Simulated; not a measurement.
Relaxed-ion elastic tensor of LaScO$_{3}$ in space group Pnma (No. 62; La on 4c, O on 8d, Sc on 4b, O on 4c) in GPa (Voigt order), r²SCAN in a plane-wave PAW code; density 5.78 g/cm³, 13.32 Å³ per atom.

|  | 1 | 2 | 3 | 4 | 5 | 6 |
|---|---|---|---|---|---|---|
| 1 | 259 | 105 | 122 | 0.0 | 0.0 | 0.0 |
| 2 | 105 | 270 | 116 | 0.0 | 0.0 | 0.0 |
| 3 | 122 | 116 | 293 | 0.0 | 0.0 | 0.0 |
| 4 | 0.0 | 0.0 | 0.0 | 89.9 | 0.0 | 0.0 |
| 5 | 0.0 | 0.0 | 0.0 | 0.0 | 84.3 | 0.0 |
| 6 | 0.0 | 0.0 | 0.0 | 0.0 | 0.0 | 99.8 |

Problem. Is the crystal mechanically stable?

Solution. Yes: the smallest eigenvalue of C is 84.3 GPa.

Problem. Work out the Voigt, Reuss and Hill averages.

Solution. K_V = 168, K_R = 167, K_H = 167; G_V = 86.7, G_R = 85.9, G_H = 86.3 GPa.

Problem. Give Young's modulus, Poisson's ratio, Pugh's ratio and the universal anisotropy index.

Solution. E = 9KG/(3K + G) = 221 GPa; ν = 0.28; K/G = 1.94 (ductile by the Pugh limit of 1.75); A_U = 5G_V/G_R + K_V/K_R − 6 = 0.05.

Problem. Estimate the sound speeds and the Debye temperature.

Solution. v_l = √((K + 4G/3)/ρ) = 6990 m/s, v_t = √(G/ρ) = 3860 m/s, mean 4310 m/s; Θ = (h/k)(3n/4πV)^(1/3) v_m = 541 K.

Problem. Solve the Christoffel equation for the three sound speeds along x, y, z.

Solution. Eigenvalues of C_ijkl n_j n_l equal ρv². In km/s, slowest first: x 3.82, 4.16, 6.69; y 3.94, 4.16, 6.83; z 3.82, 3.94, 7.13.

Problem. How much does each axis shrink under pressure?

Solution. Linear compressibilities β_i = Σ_j S_ij (j = 1 to 3): x 2.2, y 2.1, z 1.6 per TPa.

The cell was relaxed with r²SCAN under the symmetry of its start. No spin polarisation was allowed. Spin–orbit coupling is left out wherever it is not named.

Potentials: the later of the program's two PAW sets.
